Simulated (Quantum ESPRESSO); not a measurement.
Electric field gradients in SiO₂

```xyz
9
Lattice="5.0611 0.0000 0.0000 -2.5305 4.3830 0.0000 0.0000 0.0000 5.5405" Properties=species:S:1:pos:R:3 pbc="T T T"
Si    -1.2653     2.1915     3.6937
Si     2.5305     0.0000     0.0000
Si     1.2653     2.1915     1.8468
O      2.5305     2.5542     2.7703
O     -0.9467     3.4686     4.6171
O      1.5838     0.9144     0.9234
O      0.0000     1.8289     2.7703
O      3.4772     0.9144     4.6171
O      0.9467     3.4686     0.9234
```
Geometry: a computed entry of the Materials Project; it was not checked against measured cells. It is SiO2 in P6₂22; whether this form has been observed was not checked. Stability against distortions was not tested. Forces on the atoms reach 0.14 eV/Å at this level.

Computed: field gradients by the PAW reconstruction of the field gradient on a scalar-relativistic PBE ground state (a modified build of Quantum ESPRESSO, JTH datasets), 22.5 Ha, k-mesh 5×5×4 through Γ.

| site | site symmetry | Vzz (10²¹ V/m²) | η_Q | ∣C_Q∣ (MHz) |
|---|---|---|---|---|
| Si (atoms 1, 2, 3) | 222 | 0.87 | 0.61 | – |
| O (atoms 4, 5, 6, 7, 8, 9) | 2 | 9.42 | 0.07 | 5.83 (¹⁷O) |

Quadrupole moments taken as inputs (sizes, barn, from the tables of PySCF and pymatgen): ¹⁷O 0.0256.

Convention: |Vzz| is the largest principal value, η_Q = (Vxx − Vyy)/Vzz, |C_Q| = |eQVzz/h|. Cores are frozen. Against all-electron runs on small test molecules, this scheme's |Vzz| missed by −6 % on Si, −2 to +6 % on O. The structure is static (0 K, no zero-point motion).
